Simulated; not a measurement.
CaGaN in space group P4/nmm (No. 129; Ca on 2c, Ga on 2c, N on 2c), r²SCAN (plane waves, PAW), all energies at zero smearing, with the estimated change up to a 700 eV cutoff added, with one set of potentials and settings (totals compare only within such a set). Cell of 6 atoms (2 Ca, 2 Ga, 2 N): -11998.685 eV.

```
element             reference phase  E (eV/atom)
-------  --------------------------  -----------
Ca       Fm-3m, 1 atoms in the cell   -1821.6752
Ga        Cmce, 4 atoms in the cell   -3790.2689
N         Pa-3, 8 atoms in the cell    -384.8315
```

Formation energy per atom, worked out: (-11998.685 − 2×(-1821.6752) − 2×(-3790.2689) − 2×(-384.8315))/6 = -0.856 eV/atom (-83 kJ per mol of atoms), at 0 K, without zero-point energy or fitted corrections.

The first step of the workflow began from a Materials Project structure, measured or hypothetical; the Crystallography Open Database files this formula in space group No. 129, but the cells were not matched. Its standing as an ambient phase is unchecked. Symmetry was held in the r²SCAN relaxation; its stability against distortions is not shown here. The references are the lowest solids computed at this level, not always the standard phases (solids in place of the gases).

Potentials: the later of the program's two PAW sets.
